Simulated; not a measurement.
LiNbO3:
```xyz
10
Lattice="2.5913 1.4961 4.5494 -2.5913 1.4961 4.5494 0.0000 -2.9921 4.5494" Properties=species:S:1:pos:R:3 pbc="T T T"
Li     0.0000     0.0000    10.2361
Li     0.0000     0.0000     3.4120
Nb     0.0000     0.0000     0.0000
Nb     0.0000     0.0000     6.8241
O     -0.6241     1.4961     7.9614
O      0.6241    -1.4961     5.6867
O     -0.9836    -1.2885     7.9614
O      0.9836     1.2885     5.6867
O      1.6077    -0.2076     7.9614
O     -1.6077     0.2076     5.6867
```

Relaxed with PBEsol.

Q: Give the optical modes at the zone centre with their infrared activity from DFPT, PBEsol in a plane-wave PAW code.

A: Transverse frequencies, without the LO–TO term; a row sums one degenerate level.

```
ω (cm⁻¹)  degeneracy  IR ((D/Å)²/amu)     activity  symmetry
--------  ----------  ---------------  -----------  --------
202i               1           117.79           IR       A2u
101i               1             0.00  IR-inactive       A2g
100i               2           177.80           IR        Eu
65                 1            28.69           IR       A2u
171                2             0.00  IR-inactive        Eg
183                2             3.12           IR        Eu
274                1             0.00  IR-inactive       A1u
379                1             0.00  IR-inactive       A1g
381                2            47.90           IR        Eu
405                1             0.00  IR-inactive       A2g
408                2             0.00  IR-inactive        Eg
417                1             0.00  IR-inactive       A1u
421                2            56.51           IR        Eu
465                1            59.50           IR       A2u
470                2             0.00  IR-inactive        Eg
512                2            59.69           IR        Eu
559                2             0.00  IR-inactive        Eg
872                1             0.00  IR-inactive       A2g
```

Q: How high does the top mode go among those that the LO–TO term moves?

A: 823 cm⁻¹ for q along x, 823 cm⁻¹ for q along y, 819 cm⁻¹ for q along z.

Space group R-3c. The first step of the workflow began from a Materials Project structure, measured or hypothetical; the Crystallography Open Database files this formula in space group No. 167, but the cells were not matched. It is not the phase usual at ambient conditions (space group No. 161). The cell was relaxed with PBEsol under the symmetry of its start. At this level the phase is dynamically unstable (imaginary phonons). The run is not spin-polarised.

Potentials: the earlier of the program's two PAW sets. The files were generated under PBE; for other functionals the program regenerates the frozen cores, and for LDA and PBEsol the local potential too.
